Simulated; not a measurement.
Property card for two-dimensional Mo2CCl2

Mo$_{2}$CCl$_{2}$:
```
CELL_PARAMETERS angstrom
      3.34926     0.00000     0.00000
     -1.67463     2.90054     0.00000
      0.00000     0.00000    37.00000
ATOMIC_POSITIONS crystal
  Cl 0.33333 0.66667 0.42758
  Mo 0.66667 0.33333 0.47502
  C  0.00000 0.00000 0.50000
  Mo 0.33333 0.66667 0.52498
  Cl 0.66667 0.33333 0.57242
```
Free-standing layer in the xy plane with vacuum along z and no interaction between images.

Method: plane-wave PAW r²SCAN+D4. Lattice and atoms are relaxed at this level; other levels are named.

### Structure

```
Quantity                                    Result
-------------------------------------  -----------
In-plane lattice                       a = 3.349 Å
Distance between the outermost nuclei       5.36 Å
```

### Electronic structure

```
Quantity                                                                                                           Value
------------------------------------------------------------------------------  ----------------------------------------
Band gap                                                                                              0.22 eV (indirect)
Valence-band maximum                                                                                                at Γ
Conduction-band minimum                                                          on the K–Γ line, 62 % of the way from K
Ionisation potential (Kohn–Sham)                                                                                 4.60 eV
Electron affinity (Kohn–Sham)                                                                                    4.38 eV
Electron effective mass, in the valley on the K–Γ line, 62 % of the way from K           0.82 along x, 0.98 along y (mₑ)
Hole effective mass, in the valley at Γ                                                                           1.6 mₑ
Gap with spin–orbit coupling                                                                                     0.23 eV
HSE06 gap on the r²SCAN+D4 cell                                                                                  0.69 eV
HSE06 ionisation potential                                                                                       4.83 eV
```

### Charges

```
Quantity                              Result
-------------  -----------------------------
Bader charges  Cl -0.60, Mo +1.32, C -1.43 e
```

Space group P-3m1 (M2XT2 MXene (fcc sites)-type). The layer was typed in or built on a layer type; whether it exists free-standing was not checked. Symmetry was held in the r²SCAN+D4 relaxation; whether a distortion lowers the energy is not shown. No spin polarisation was allowed. Spin–orbit coupling is left out wherever it is not named. The electron masses are for the valley at (-0.128, 0.255, 0) in fractional coordinates; its principal axes lie along and across the K–Γ line, not along x and y, so these are not the principal masses.

Potentials: the later of the program's two PAW sets.
